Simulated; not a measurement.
A starting guess for C:

```
CELL_PARAMETERS angstrom
     -2.43850     3.90400     1.61850
      2.43850    -3.90400     1.61850
      2.43850     3.90400    -1.61850
ATOMIC_POSITIONS crystal
  C  0.40789 0.00000 0.90789
  C  0.59211 0.50000 0.59211
  C  0.59211 0.00000 0.09211
  C  0.40789 0.50000 0.40789
  C  0.43561 0.86386 0.57174
  C  0.79212 0.86386 0.92826
  C  0.56439 0.13614 0.42826
  C  0.20788 0.13614 0.07174
```

Q: What pressure and largest force component does the unnamed program at the PBEsol level (PAW) find here?

A: -2.5 GPa and 2.02 eV/Å.

Q: Cell and atoms are relaxed under the start's symmetry. What changes?

A: The volume shrinks by 0.6 % and the energy changes by -22 meV/atom; space group Imma. Structure at the end of this first relaxation, on a coarse k-mesh:
```
CELL_PARAMETERS angstrom
     -2.43706     3.90548     1.60955
      2.43706    -3.90548     1.60955
      2.43706     3.90548    -1.60955
ATOMIC_POSITIONS crystal
  C  0.41151 0.00000 0.91151
  C  0.58849 0.50000 0.58849
  C  0.58849 0.00000 0.08849
  C  0.41151 0.50000 0.41151
  C  0.44882 0.87565 0.57317
  C  0.80249 0.87565 0.92683
  C  0.55118 0.12435 0.42683
  C  0.19751 0.12435 0.07317
```

The start of the workflow was typed in or built on a structure type; neither database checked (COD, Materials Project) lists it. It is not the phase usual at ambient conditions (space group No. 194, 227). Symmetry was held in the PBEsol relaxation; whether a distortion lowers the energy is not shown.

Potentials: the earlier of the program's two PAW sets. The files were generated under PBE; for other functionals the program regenerates the frozen cores, and for LDA and PBEsol the local potential too.
